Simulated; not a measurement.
A starting guess for CrB2:

```
CELL_PARAMETERS angstrom
     -1.31273     1.31273     3.21297
      1.31273    -1.31273     3.21297
      1.31273     1.31273    -3.21297
ATOMIC_POSITIONS crystal
  Cr 0.00000 0.00000 0.00000
  B  0.33530 0.33530 0.00000
  B  0.66470 0.66470 0.00000
```
Starting moments (μB, in the order of the atoms Cr B B): 3.0 0.0 0.0.

### Question
What pressure and largest force component does PBE (plane waves, PAW) find here?

### Answer
19.6 GPa and 0.21 eV/Å.

### Question
Cell and atoms are relaxed under the start's symmetry. What changes?

### Answer
The volume grows by 9.7 % and the energy changes by -161 meV/atom; space group I4/mmm. Structure at the end of this first relaxation, on a 13×13×13 k-mesh:
```
CELL_PARAMETERS angstrom
     -1.43097     1.43097     2.96621
      1.43097    -1.43097     2.96621
      1.43097     1.43097    -2.96621
ATOMIC_POSITIONS crystal
  Cr 0.00000 0.00000 0.00000
  B  0.35769 0.35769 0.00000
  B  0.64231 0.64231 0.00000
```

A made-up cell: these elements were put on the sites of a structure type; neither database checked (COD, Materials Project) lists it. COD files the formula under space group No. 191, so this cell is another polymorph or a model. Its standing as an ambient phase is unchecked. The PBE relaxation kept the symmetry of its start; its stability against distortions is not shown here. The workflow began spin-polarised and lost its moments. The cell computed holds one magnetic atom, so no antiferromagnetic order was within reach.

Potentials: the earlier of the program's two PAW sets.
